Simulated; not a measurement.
Data:

Ta$_{2}$C:
```
CELL_PARAMETERS angstrom
      3.48502     0.00000     0.00000
      0.00000     3.48502     0.00000
      0.00000     0.00000     6.46691
ATOMIC_POSITIONS crystal
  Ta 0.00000 0.00000 0.00000
  Ta 0.50000 0.50000 0.00000
  Ta 0.50000 0.00000 0.36744
  Ta 0.00000 0.50000 0.63256
  C  0.50000 0.00000 0.72505
  C  0.00000 0.50000 0.27495
```

This is the PBEsol-relaxed structure.

Q: All from DFT-PBEsol with PAW potentials, unless another level is named. Give the electronic character.

A: metallic (no gap).

Q: Next, the density of states at the Fermi level?

A: 0.37 states/eV per atom (mean over ±0.08 eV).

Q: Predict the formation energy from the elements (no fitted shifts).

A: 0.31 eV/atom.

Q: Predict the gap with spin–orbit coupling.

A: none (metallic).

Space group P4/nmm. The cell is a constructed one: a structure type filled with these elements; neither database checked (COD, Materials Project) lists it. COD files the formula under space group No. 164, so this cell is another polymorph or a model. Whether it is the stable phase at ambient conditions was not checked. The cell was relaxed with PBEsol under the symmetry of its start; of distortions, only those at the zone centre were tested. No spin polarisation was allowed. The references are the lowest solids computed at this level, not always the standard phases. Spin–orbit coupling is left out wherever it is not named.

Potentials: the earlier of the program's two PAW sets. The files were generated under PBE; for other functionals the program regenerates the frozen cores, and for LDA and PBEsol the local potential too.
